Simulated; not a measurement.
ZrBr:
```xyz
4
Lattice="1.7675 1.0205 9.6543 -1.7675 1.0205 9.6543 0.0000 -2.0409 9.6543" Properties=species:S:1:pos:R:3 pbc="T T T"
Zr     0.0000     0.0000     5.9944
Zr     0.0000     0.0000    22.9685
Br     0.0000     0.0000    11.4304
Br     0.0000     0.0000    17.5325
```

Relaxed with r²SCAN. Special points in fractions of this cell's reciprocal vectors: Γ (0.000, 0.000, 0.000); T (0.500, 0.500, 0.500); H2 (0.826, 0.174, 0.500); H0 (0.500, -0.174, 0.174); L (0.500, 0.000, 0.000); S0 (0.337, -0.337, 0.000); S2 (0.663, 0.000, 0.337); F (0.500, 0.000, 0.500).

List the band energies nearest the Fermi level at these points for plane-wave PAW r²SCAN.

In eV from the Fermi level; about four levels below and three above (degenerate sets whole), none deeper than 8.9 eV; points with the same levels are listed once.

```json
[
 {"k": "Γ", "below": "-4.01 -4.01 -3.04 -1.89", "above": "0.04 0.04 0.60 0.60"},
 {"k": "T", "below": "-4.05 -4.05 -2.53 -2.22", "above": "0.03 0.03 0.62 0.62"},
 {"k": "H2", "below": "-5.60 -2.12 -1.43 -1.42", "above": "0.90 1.19 1.96"},
 {"k": "L", "below": "-4.80 -2.41 -1.57 -1.56", "above": "0.07 0.72 2.96"},
 {"k": "S0", "below": "-5.59 -2.12 -1.43 -1.42", "above": "0.92 1.18 1.97"},
 {"k": "F", "below": "-4.71 -2.49 -1.55 -1.44", "above": "0.09 0.67 2.95"}
]
```

Space group R-3m. The first step of the workflow began from a Materials Project structure, measured or hypothetical; the Crystallography Open Database files this formula in space group No. 166, but the cells were not matched. Whether it is the stable phase at ambient conditions was not checked. The cell was relaxed with r²SCAN under the symmetry of its start; its stability against distortions is not shown here. No spin polarisation was allowed. A crystal of weakly bound layers computed without a dispersion correction: the cell and the soft elastic constants depend strongly on that. Scalar-relativistic: spin–orbit coupling is off unless named, which matters more the heavier the elements.

Potentials: the later of the program's two PAW sets.
